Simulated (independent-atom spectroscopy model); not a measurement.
## X-ray reflectivity of GaAs / Al₂O₃

Simulated: specular X-ray reflectivity by Parratt recursion with Névot-Croce roughness and Henke factors; no beam divergence or background; θ is the grazing angle of incidence, not 2θ. Photon energy 6930.3 eV; layers from the top.

```
layer  density (g/cm³)  thickness (nm)  roughness of its top (nm)
 GaAs             4.69            6.27                       0.39
Al₂O₃             3.95       substrate                       0.61
```

(θ (°), log₁₀ R): (0.100, -0.01), (0.150, -0.02), (0.200, -0.02), (0.250, -0.03), (0.300, -0.05), (0.350, -0.56), (0.400, -1.07), (0.450, -1.38), (0.500, -1.63), (0.550, -1.84), (0.600, -2.03), (0.650, -2.21), (0.700, -2.37), (0.750, -2.53), (0.800, -2.68), (0.850, -2.81), (0.900, -2.94), (0.950, -3.05), (1.000, -3.15), (1.050, -3.25), (1.100, -3.33), (1.150, -3.41), (1.200, -3.49), (1.250, -3.57), (1.300, -3.65), (1.350, -3.73), (1.400, -3.81), (1.450, -3.89), (1.500, -3.97), (1.550, -4.06), (1.600, -4.14), (1.650, -4.21), (1.700, -4.29), (1.750, -4.36), (1.800, -4.42), (1.850, -4.48), (1.900, -4.54), (1.950, -4.60), (2.000, -4.66), (2.050, -4.72), (2.100, -4.78), (2.150, -4.84), (2.200, -4.90), (2.250, -4.97), (2.300, -5.03), (2.350, -5.10), (2.400, -5.16), (2.450, -5.23), (2.500, -5.29), (2.550, -5.35), (2.600, -5.41), (2.650, -5.47), (2.700, -5.52), (2.750, -5.58), (2.800, -5.63), (2.850, -5.69), (2.900, -5.75), (2.950, -5.81), (3.000, -5.86), (3.050, -5.93)

The reflectivity stays below one half from 0.35° on. Away from its ends the grid shows no minima deeper than 0.02 in log₁₀ R, and log₁₀ R is -5.9 at 3.05°.
